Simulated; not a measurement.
Relaxed candidate structures of Nb:

**A**
```
Nb
1.0
    5.56746     0.00000     0.00000
   -2.78373     4.82157     0.00000
    0.00000     0.00000     2.68582
Nb
4
Direct
  0.50000   0.00000   0.00000
  0.00000   0.50000   0.00000
  0.50000   0.50000   0.00000
  0.00000   0.00000   0.50000
```

**B**
```xyz
1
Lattice="-1.6356 1.6356 1.6356 1.6356 -1.6356 1.6356 1.6356 1.6356 -1.6356" Properties=species:S:1:pos:R:3 pbc="T T T"
Nb     0.0000     0.0000     0.0000
```

**C**
```cif
data_Nb
_chemical_formula_sum 'Nb1'
_space_group_name_H-M_alt 'P 1'
_space_group_IT_number 1
_cell_length_a 2.94878
_cell_length_b 2.94878
_cell_length_c 2.94878
_cell_angle_alpha 60.000
_cell_angle_beta 60.000
_cell_angle_gamma 60.000
loop_
_space_group_symop_operation_xyz
  'x, y, z'
loop_
_atom_site_label
_atom_site_type_symbol
_atom_site_fract_x
_atom_site_fract_y
_atom_site_fract_z
_atom_site_occupancy
Nb1 Nb 0.00000 0.00000 0.00000 1
```

**D**
```xyz
2
Lattice="-2.5603 2.5603 1.4084 2.5603 -2.5603 1.4084 2.5603 2.5603 -1.4084" Properties=species:S:1:pos:R:3 pbc="T T T"
Nb     0.0000     2.5603     0.7042
Nb     0.0000     0.0000     0.0000
```

**E**
```
CELL_PARAMETERS angstrom
      5.23693     0.00000     0.00000
      0.00000     5.23693     0.00000
      0.00000     0.00000     5.23693
ATOMIC_POSITIONS crystal
  Nb 0.25000 0.00000 0.50000
  Nb 0.75000 0.00000 0.50000
  Nb 0.00000 0.50000 0.25000
  Nb 0.00000 0.50000 0.75000
  Nb 0.50000 0.25000 0.00000
  Nb 0.50000 0.75000 0.00000
  Nb 0.00000 0.00000 0.00000
  Nb 0.50000 0.50000 0.50000
```

**F**
```cif
data_Nb
_chemical_formula_sum 'Nb1'
_space_group_name_H-M_alt 'P 1'
_space_group_IT_number 1
_cell_length_a 3.07385
_cell_length_b 3.07385
_cell_length_c 3.07385
_cell_angle_alpha 54.842
_cell_angle_beta 54.842
_cell_angle_gamma 54.842
loop_
_space_group_symop_operation_xyz
  'x, y, z'
loop_
_atom_site_label
_atom_site_type_symbol
_atom_site_fract_x
_atom_site_fract_y
_atom_site_fract_z
_atom_site_occupancy
Nb1 Nb 0.00000 0.00000 0.00000 1
```

**Question.** Put the candidates in order of energy per atom, lowest first, for PBEsol (plane waves to 420 eV, PAW, scalar-relativistic).

**Answer.** B (reference, the lowest among the structures calculated here), E (+0.12 eV/atom), A (+0.27 eV/atom), F (+0.32 eV/atom), C (+0.35 eV/atom), D (+0.62 eV/atom)

Probably no minimum, since a slightly shaken restart fell lower: P6/mmm, hP4 (by 0.27 eV/atom, to Im-3m). Each run could gain symmetry but not lose that of its start, so entries can be saddle points. From databases, or of a type measured for this composition: Im-3m, cI2, bcc (W type); Fm-3m, cF4, fcc (Cu type); the others are generated cells (placed on structure types, drawn at random, substituted or restacked) that were not matched to a known phase here. Energies are at zero temperature and pressure, without zero-point motion. Each cell has its own k-point mesh; energy differences are given only to the digits this allows. No spin polarisation in the result.
